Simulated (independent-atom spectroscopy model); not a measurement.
# X-ray fluorescence of KFeF₄

Material: KFeF₄, density 3.126 g/cm³ (from a DFT-relaxed cell). Calculated with the Sherman equation for a thick sample under monochromatic light: primary fluorescence only, ideal detector. Only a fixed set of main lines is modelled (Kα, Kβ; from Sc Lℓ, Lη, Lα, Lβ1-4,6,15, Lγ1-3; from Gd Mα and Mβ, which are rough), and Siegbahn partners within 80 eV are merged at their weighted mean. Lines under 1 keV or 0.3 % are left out.

Conditions: 20.216 keV photons, incidence 45°, take-off 45° from the surface.

| energy (keV) | assignment | relative intensity | depth (μm) |
| --- | --- | --- | --- |
| 3.313 | K Kα1,2 | 4.7 | 7.9 |
| 3.590 | K Kβ1,3 | 0.67 | 9.8 |
| 6.400 | Fe Kα1,2 | 100.0 | 21 |
| 7.058 | Fe Kβ1,3 | 17.1 | 26 |

The depth is the 1/e sampling depth of each line in this geometry.

No peak is listed for F: its lines are not excited, lie outside the range or fall under the cut.
